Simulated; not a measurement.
The relaxed structure here is a generated cell of ZrN: the first start was made by placing the elements on the sites of a structure type, and the end was not matched to a known phase here, so it may be hypothetical. Known forms of ZrN include space group No. 225.

One stationary structure of ZrN. Space group Cmcm (No. 63). Computed with PBEsol (plane waves to 420 eV, PAW, scalar-relativistic).

```xyz
12
Lattice="2.9752 -5.1062 0.0000 2.9752 5.1062 0.0000 0.0000 0.0000 6.1604" Properties=species:S:1:pos:R:3 pbc="T T T"
Zr     2.9752     0.1323     1.5401
Zr     2.9752    -0.1323     4.6203
Zr     4.5258    -2.3148     1.5401
Zr     1.4246     2.3148     4.6203
Zr     1.4246    -2.3148     1.5401
Zr     4.5258     2.3148     4.6203
N      2.9752     4.1624     1.5401
N      2.9752    -4.1624     4.6203
N      2.9752    -1.6268     3.0474
N      2.9752    -1.6268     0.0328
N      2.9752     1.6268     3.1130
N      2.9752     1.6268     6.1276
```

| Item | Value |
|---|---|
| Volume per atom | 15.60 Å³ |
| Density | 5.60 g/cm³ |
| Band gap | no gap (metallic) |
| Density of states at the Fermi level | about 0.51 states/eV/atom (0.05 eV Fermi–Dirac broadening, 9×9×8 k-mesh) |
| Shortest distances | N–Zr 1.98 Å; Zr–Zr 2.85 Å; N–N 2.98 Å |
| k-mesh | 9×9×8 |

Band energies at high-symmetry points (eV from the Fermi level; labels of this space group; no spin-orbit coupling), from −5 eV up to 1.8 eV:

| point | energies |
|---|---|
| Γ | -4.00 -3.65 -3.43 -3.29 -3.27 -3.26 -3.15 -3.12 -2.97 -2.96 -2.63 -2.43 -2.26 -0.88 -0.83 -0.29 0.11 0.17 0.97 1.65 1.74 |
| Y | -4.94 -4.69 -4.47 -4.28 -4.22 -4.02 -3.77 -3.57 -3.53 -3.19 -2.86 -2.26 -2.15 -1.56 -0.30 0.25 0.54 0.84 0.88 1.12 1.32 1.54 1.60 |
| C0 | -4.92 -4.89 -4.82 -4.67 -4.64 -4.43 -4.36 -4.11 -3.93 -3.70 -3.43 -3.36 -2.52 -2.36 -2.19 -1.17 -1.09 -0.37 0.19 0.46 0.85 1.59 1.59 1.65 |
| Σ0 | -4.92 -4.89 -4.82 -4.67 -4.64 -4.43 -4.36 -4.11 -3.93 -3.70 -3.43 -3.36 -2.52 -2.36 -2.19 -1.17 -1.09 -0.37 0.19 0.46 0.85 1.59 1.59 1.65 |
| Z | -4.99 -4.99 -4.88 -4.88 -4.83 -4.83 -4.68 -4.68 -4.39 -4.39 -3.23 -3.23 -3.22 -3.22 -2.17 -2.17 -0.46 -0.46 0.01 0.01 0.19 0.19 1.19 1.19 1.56 1.56 |
| A0 | -4.43 -4.43 -4.07 -4.07 -3.84 -3.84 -3.46 -3.46 -2.99 -2.99 -2.53 -2.53 -0.30 -0.30 0.34 0.34 0.68 0.68 1.01 1.01 |
| E0 | -4.43 -4.43 -4.07 -4.07 -3.84 -3.84 -3.46 -3.46 -2.99 -2.99 -2.53 -2.53 -0.30 -0.30 0.34 0.34 0.68 0.68 1.01 1.01 |
| T | -4.84 -4.84 -4.48 -4.48 -4.38 -4.38 -3.85 -3.85 -3.34 -3.34 -2.98 -2.98 -2.45 -2.45 0.06 0.06 0.64 0.64 1.09 1.09 1.11 1.11 1.70 1.70 1.73 1.73 |

No spin polarisation in the result.

The run could not lose the symmetry of its start, so the end can be a saddle point.

It was reached from a disturbed copy of a P6/mmm (No. 191) cell, against which it lies -0.19 eV/atom.
